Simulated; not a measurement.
A geometry of Ni away from equilibrium: step 9 of the relaxation of a generated cell, Ni built in the AFLOW prototype A_tI8_139_h (as in C). All values below come from PBE (plane waves to 420 eV, PAW, scalar-relativistic). Γ-centred k-mesh 12×12×12 on the run's cell (coarser than for final values), Fermi–Dirac smearing 0.05 eV.

```xyz
4
Lattice="-2.9513 2.9513 1.8057 2.9513 -2.9513 1.8057 2.9513 2.9513 -1.8057" Properties=species:S:1:pos:R:3:forces:R:3 pbc="T T T" free_energy=-23353.886 pressure_GPa=10.1
Ni     1.0800     1.0800     0.0000   -0.0152   -0.0152    0.0000
Ni    -1.8713     1.8713     1.8057   -0.0152    0.0152    0.0000
Ni     1.8713    -1.8713     1.8057    0.0152   -0.0152    0.0000
Ni     1.8713     1.8713     1.8057    0.0152    0.0152    0.0000
```

Positions in Å, forces in eV/Å, free energy of the cell in eV (comparable only within this code, potentials and settings). Largest force: 0.02 eV/Å, on Ni1, Ni2, Ni3, Ni4 (atoms numbered as listed); the geometry lies 0.55 eV/atom above the end of its relaxation.

Spin-polarised start, with parallel moments on Ni.

Spin state at the end of the relaxation (simple cubic, Pm-3m), not at the geometry above: ferromagnetic (net 0.57 μB/atom), from parallel starting moments; other spin orders were not run from this start.

The run could not lower the symmetry of its start; a shaken copy of this end point relaxes with PBE to Fm-3m (No. 225), 0.71 eV/atom lower.

The end of the path is a generated cell of Ni: the first start was made by placing the elements on the sites of a structure type, and the end was not matched to a known phase here, so it may be hypothetical. Known forms of Ni include space group No. 225.
